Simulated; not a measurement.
AlAg:
```yaml
crystal:
  lattice:
    - [1.40924, -5.23096, 0.00000]
    - [1.40924, 5.23096, 0.00000]
    - [0.00000, 0.00000, 4.48737]
  atoms:
    - { symbol: Ag, position: [0.66248, 0.33752, 0.25000] }
    - { symbol: Al, position: [0.92275, 0.07725, 0.25000] }
    - { symbol: Ag, position: [0.33752, 0.66248, 0.75000] }
    - { symbol: Al, position: [0.07725, 0.92275, 0.75000] }
```

Relaxed with PBEsol. Special points in fractions of this cell's reciprocal vectors: Γ (0.000, 0.000, 0.000); Y (-0.500, 0.500, 0.000); C0 (-0.268, 0.732, 0.000); Σ0 (0.268, 0.268, 0.000); Z (0.000, 0.000, 0.500); A0 (0.268, 0.268, 0.500); E0 (-0.268, 0.732, 0.500); T (-0.500, 0.500, 0.500); S (0.000, 0.500, 0.000); R (0.000, 0.500, 0.500).

Problem. List the band energies nearest the Fermi level at these points for the unnamed program at the PBEsol level (PAW).

Solution. In eV from the Fermi level; about four levels below and three above (degenerate sets whole), none deeper than 8.9 eV; points with the same levels are listed once.

| k | below | above |
|---|---|---|
| Γ | -3.73 -3.13 -3.07 -0.61 | 2.62 3.55 4.40 |
| Y | -4.72 -0.87 -0.85 -0.73 | 1.68 2.43 4.73 |
| C0 | -5.17 -4.29 -2.88 -2.62 | 1.15 1.78 1.92 |
| Z | -2.87 -2.87 -0.33 -0.33 | 6.53 6.53 9.87 9.87 |
| A0 | -2.15 -2.15 -0.04 -0.04 | 3.30 3.30 3.78 3.78 |
| T | -4.73 -4.73 -4.59 -4.59 | 4.73 4.73 5.14 5.14 |
| S | -3.68 -2.88 -2.22 -0.10 | 1.97 2.32 3.00 |
| R | -3.19 -3.19 -1.48 -1.48 | 0.66 0.66 1.40 1.40 |

Space group Cmcm. The start of the workflow was typed in or built on a structure type; neither database checked (COD, Materials Project) lists it. Its standing as an ambient phase is unchecked. The cell was relaxed with PBEsol under the symmetry of its start; its stability against distortions is not shown here. No spin polarisation was allowed. Scalar-relativistic: spin–orbit coupling is off unless named, which matters more the heavier the elements.

Potentials: the earlier of the program's two PAW sets. The files were generated under PBE; for other functionals the program regenerates the frozen cores, and for LDA and PBEsol the local potential too.
